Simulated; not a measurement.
ScF$_{3}$ (ReO3 type, Pm-3m) is relaxed with DFT-LDA with PAW potentials. What lattice parameters of the conventional cell result?

a = 3.973 Å.

Is it a metal or does it have a gap at this level?

A gap of 6.36 eV, indirect.

The first step of the workflow began from a Materials Project structure, measured or hypothetical; the Crystallography Open Database files this formula in space group No. 221, but the cells were not matched. Whether it is the stable phase at ambient conditions was not checked. Symmetry was held in the LDA relaxation; phonons show weakly imaginary modes. No spin polarisation was allowed.

Potentials: the earlier of the program's two PAW sets. The files were generated under PBE; for other functionals the program regenerates the frozen cores, and for LDA and PBEsol the local potential too.
